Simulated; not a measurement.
SrSi:
```
CELL_PARAMETERS angstrom
      2.40910    -5.68638     0.00000
      2.40910     5.68638     0.00000
      0.00000     0.00000     4.04916
ATOMIC_POSITIONS crystal
  Sr 0.63913 0.36087 0.75000
  Sr 0.36087 0.63913 0.25000
  Si 0.93604 0.06396 0.75000
  Si 0.06396 0.93604 0.25000
```

Relaxed with PBE. Special points in fractions of this cell's reciprocal vectors: Γ (0.000, 0.000, 0.000); Y (-0.500, 0.500, 0.000); C0 (-0.295, 0.705, 0.000); Σ0 (0.295, 0.295, 0.000); Z (0.000, 0.000, 0.500); A0 (0.295, 0.295, 0.500); E0 (-0.295, 0.705, 0.500); T (-0.500, 0.500, 0.500); S (0.000, 0.500, 0.000); R (0.000, 0.500, 0.500).

Q: List the band energies nearest the Fermi level at these points for DFT-PBE with PAW potentials.

A: In eV from the Fermi level; about four levels below and three above (degenerate sets whole), none deeper than 8.9 eV; points with the same levels are listed once.

```
k                     below                above
--  -----------------------  -------------------
Γ   -2.26 -2.21 -1.84 -0.44       1.02 1.04 2.48
Y   -1.92 -1.05 -0.24 -0.17       1.87 1.94 2.02
C0  -3.59 -2.12 -1.18 -1.14       0.73 1.33 1.88
Z   -1.48 -1.48 -0.05 -0.05  2.74 2.74 3.96 3.96
A0  -2.72 -2.72 -1.52 -1.52  0.71 0.71 2.90 2.90
T   -3.03 -3.03 -1.20 -1.20  1.12 1.12 2.14 2.14
S   -3.56 -2.12 -1.87 -0.81       0.86 1.45 1.71
R   -2.55 -2.55 -1.61 -1.61  0.50 0.50 3.53 3.53
```

Space group Cmcm. The workflow started from an entry of the Crystallography Open Database (COD). Its standing as an ambient phase is unchecked. The PBE relaxation kept the symmetry of its start; its stability against distortions is not shown here. Spin–orbit coupling is left out wherever it is not named.

Potentials: the later of the program's two PAW sets.
